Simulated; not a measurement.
## Which starts lead to the lowest SrZr₅O cell?

Method: DFT PBE, scalar-relativistic, plane waves, PAW. Each cell gets a short relaxation within its symmetry: 420 eV, a coarse mesh through Γ, smearing of 0.2 eV, at most 16 steps to 0.08 eV/Å and 0.8 GPa. No spin polarisation. Energies are free energies per atom, good to about 0.1 eV/atom between metallic cells, end volumes are rough, and groups of ends are read at 0.1 Å.

The candidates are structure types from databases with the species swapped, cells proposed by chemical analogy and random cells on Wyckoff sites, with guessed sizes.

| # | made from | sites | V start (Å³/atom) |
| --- | --- | --- | --- |
| 1 | random sites (P-6m2) | Sr 1e; Zr 2h, 3j; O 1f | 19.8 |
| 2 | random sites (P-4m2) | Sr 1d; Zr 1b, 2g, 2e; O 1c | 17.0 |
| 3 | random sites (I4mm) | Sr 2a; Zr 8c, 2a; O 2a | 19.1 |
| 4 | random sites (Immm) | Sr 2b; Zr 8m, 2c; O 2a | 16.9 |
| 5 | random sites (C2/m) | Sr 2c; Zr 4i, 4f, 2a; O 2b | 17.6 |
| 6 | proposed by analogy (F-43m) | Sr 4a; Zr 16e, 4d; O 4b | 21.2 |
| 7 | proposed by analogy (P4/mmm) | Sr 1a; Zr 4i, 1c; O 1b | 20.6 |
| 8 | random sites (P4/mmm) | Sr 1c; Zr 4o, 1a; O 1d | 21.1 |
| 9 | random sites (P4/mmm) | Sr 1c; Zr 4i, 1d; O 1b | 19.4 |
| 10 | random sites (Pmmm) | Sr 1b; Zr 1f, 4v; O 1e | 19.0 |
| 11 | SnPPd5 cell (P4/mmm) | Sr 1b; Zr 4i, 1a; O 1c | 15.9 |
| 12 | random sites (R-3m) | Sr 3b; Zr 9d, 6c; O 3a | 19.9 |
| 13 | proposed by analogy (P4/mmm) | Sr 1a; Zr 2h, 2g, 1d; O 1c | 21.5 |
| 14 | random sites (P6mm) | Sr 1a; Zr 2b, 2b, 1a; O 1a | 20.3 |
| 15 | random sites (P6/mmm) | Sr 1b; Zr 3f, 2d; O 1a | 17.8 |
| 16 | random sites (I-4m2) | Sr 2c; Zr 8g, 2b; O 2a | 19.3 |
| 17 | random sites (R-3m) | Sr 3b; Zr 9e, 6c; O 3a | 20.0 |
| 18 | random sites (R-3m) | Sr 3a; Zr 9d, 6c; O 3b | 18.8 |
| 19 | random sites (P-62m) | Sr 1a; Zr 3g, 2d; O 1b | 21.5 |
| 20 | random sites (Cmmm) | Sr 2b; Zr 8n, 2c; O 2a | 21.4 |
| 21 | proposed by analogy (P4/nmm) | Sr 2c; Zr 2c, 2c, 2c, 2c, 2c; O 2c | 21.2 |
| 22 | random sites (Amm2) | Sr 2b; Zr 8f, 2a; O 2b | 21.6 |
| 23 | random sites (P-3m1) | Sr 1a; Zr 2d, 3f; O 1b | 17.0 |
| 24 | random sites (P6/mmm) | Sr 1b; Zr 3f, 2e; O 1a | 18.5 |
| 25 | proposed by analogy (P6/mmm) | Sr 1a; Zr 3g, 2c; O 1b | 18.2 |
| 26 | YbIn5Rh cell (P4/mmm) | Sr 1a; Zr 1c, 4i; O 1b | 17.9 |
| 27 | random sites (P4/m) | Sr 1a; Zr 4k, 1d; O 1b | 19.7 |
| 28 | MgAsPt5 cell (P4/mmm) | Sr 1d; Zr 1c, 4i; O 1a | 16.2 |
| 29 | random sites (P6/mmm) | Sr 1b; Zr 3g, 2e; O 1a | 21.9 |
| 30 | CaNi5H cell (Cmmm) | Sr 2a; Zr 4i, 2c, 4f; O 2b | 18.4 |
| 31 | TlPPt5 cell (P4/mmm) | Sr 1c; Zr 4i, 1a; O 1b | 15.1 |

Question: Which candidates end lowest after the short relaxation, and how do the others rank?

Answer: The lowest end has space group P4/nmm (No. 129) and 21.7 Å³/atom; only candidate 21 reaches it. The lowest start before relaxing, candidate 21, is that one. 2 other ends lie within 0.1 eV/atom of it, so the top isn't resolved yet.

```
 #  E start (eV/atom)  E end (eV/atom)  end group  V end (Å³/atom)       finished  same end as
21               0.01             0.00     P4/nmm             21.7            yes            -
13               0.06             0.04     P4/mmm             22.0            yes            -
20               2.10             0.09       Cmmm             21.9            yes            -
30               0.76             0.16       Cmmm             24.5            yes            -
22               3.31             0.28       Amm2             21.8  stopped early            -
 6               0.97             0.55      F-43m             26.6            yes            -
17               1.06             0.59       R-3m             22.3            yes            -
 5               4.36             0.59       C2/m             22.0  stopped early            -
18               3.03             0.60       R-3m             21.9  stopped early           17
14               1.07             0.60       P6mm             25.1            yes            -
15               0.92             0.61     P6/mmm             22.6            yes            -
23               1.87             0.61     P6/mmm             22.6            yes           15
25               0.86             0.61     P6/mmm             22.4            yes           15
16               3.95             0.62      I-4m2             24.4            yes            -
31               1.64             0.71     P4/mmm             21.6            yes            -
26               1.09             0.74     P4/mmm             21.8            yes            -
 7               0.93             0.74     P4/mmm             21.8            yes           26
 3               3.16             0.76       I4mm             27.7  stopped early            -
 2               4.38             0.89      P-4m2             21.6  stopped early            -
 4               4.62             0.95       Immm             26.9  stopped early            -
 9               1.49             0.97     P4/mmm             25.3            yes            -
28               2.28             0.97     P4/mmm             25.4            yes            9
11               2.59             0.97     P4/mmm             25.2  stopped early            9
10               4.47             1.22       Pmmm             29.9            yes            -
27               4.44             1.25       P4/m             33.1            yes            -
24               5.51             1.34     P6/mmm             40.0  stopped early            -
 8               4.15             1.62     P4/mmm             28.5            yes            -
29               5.58             1.70     P6/mmm             39.4            yes            -
12               2.75             1.77       R-3m             34.5            yes            -
19               5.69             1.86      P-62m             35.5            yes            -
 1               3.69             1.91      P-6m2             34.1            yes            -
```

Energies count from the lowest end; groups are read at 0.1 Å. Cells stopped early, at the step cap or the time limit, are upper bounds. Ends are matched loosely, so a merged end can be a slightly distorted copy, and ends listed apart can be strained forms of one structure.

A magnetic state wasn't ruled out in cells without spin, among them P4/nmm, P4/mmm. The runs shown took about 78 CPU minutes on Intel(R) Xeon(R) Processor @ 2.50GHz (Skylake/Cascade Lake), a shared host. Some candidate types were left out of the draw beforehand, so a known form may be missing.
